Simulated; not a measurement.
Starting cell, Mg2Si (antifluorite type, space group Fm-3m):

```yaml
crystal:
  lattice:
    - [0.00000, 6.36442, 6.36442]
    - [3.18221, 3.18221, 6.36442]
    - [3.18221, 3.18221, 0.00000]
  atoms:
    - { symbol: Si, position: [0.00000, 0.00000, 0.00000] }
    - { symbol: Si, position: [0.50000, 0.00000, 0.00000] }
    - { symbol: Mg, position: [0.00000, 0.25000, 0.25000] }
    - { symbol: Mg, position: [0.50000, 0.25000, 0.25000] }
    - { symbol: Mg, position: [0.00000, 0.75000, 0.75000] }
    - { symbol: Mg, position: [0.50000, 0.75000, 0.75000] }
```

The atoms are displaced by Q × the pattern below (from a DFPT mode at X = (0.5, 0.5, 0.0), largest move 1; Q in Å), at fixed cell. (q is in reciprocal vectors of the primitive cell; the cell shown is doubled to hold the pattern.)

| atom | x | y | z |
|---|---|---|---|
| Mg3 | 0.000 | 0.000 | -1.000 |
| Mg4 | 0.000 | 0.000 | 1.000 |
| Mg5 | 0.000 | 0.000 | 1.000 |
| Mg6 | 0.000 | 0.000 | -1.000 |

Atoms not listed stay in place.

Method: PBE (plane waves to 420 eV, PAW, scalar-relativistic). k mesh 9×9×9 (Γ-centred), Fermi-Dirac smearing 0.05 eV. Energies are smeared free energies. As the smearing reaches across the gap at some points, energies and forces of such displacements shift with the k mesh and the smearing. Mg2Si was relaxed with its symmetry unable to fall. The PAW data are the program's earlier set. ΔE is measured from the undisplaced structure. The last digit holds for this mesh only.

```json
[
 {"Q (Å)": "-0.1000", "ΔE (meV/cell)": "193.1"},
 {"Q (Å)": "-0.0833", "ΔE (meV/cell)": "withheld"},
 {"Q (Å)": "-0.0667", "ΔE (meV/cell)": "86.1"},
 {"Q (Å)": "-0.0500", "ΔE (meV/cell)": "48.5"},
 {"Q (Å)": "-0.0333", "ΔE (meV/cell)": "21.6"},
 {"Q (Å)": "-0.0167", "ΔE (meV/cell)": "5.4"},
 {"Q (Å)": "0.0000", "ΔE (meV/cell)": "0.0"},
 {"Q (Å)": "0.0167", "ΔE (meV/cell)": "5.4"},
 {"Q (Å)": "0.0333", "ΔE (meV/cell)": "21.6"},
 {"Q (Å)": "0.0500", "ΔE (meV/cell)": "48.5"},
 {"Q (Å)": "0.0667", "ΔE (meV/cell)": "86.1"},
 {"Q (Å)": "0.0833", "ΔE (meV/cell)": "withheld"},
 {"Q (Å)": "0.1000", "ΔE (meV/cell)": "193.1"}
]
```

Fit an even polynomial form (powers 2, 4) to the given rows and predict ΔE at Q = -0.0833.

Least squares on the 11 given rows: ΔE = (19410)·Q² + (-10310)·Q⁴, in meV/cell with Q in Å; root-mean-square residual 0.05 meV/cell. At -0.0833 the fit gives 134.2 meV/cell; the calculation gives 134.3 meV/cell, so the interpolation is off by -0.1 (-0.1 %). The quadratic term alone would give 134.7 meV/cell.

(A displaced cell: forces are minus the slopes of the energy, force constants its curvatures, and phonons follow from these.)
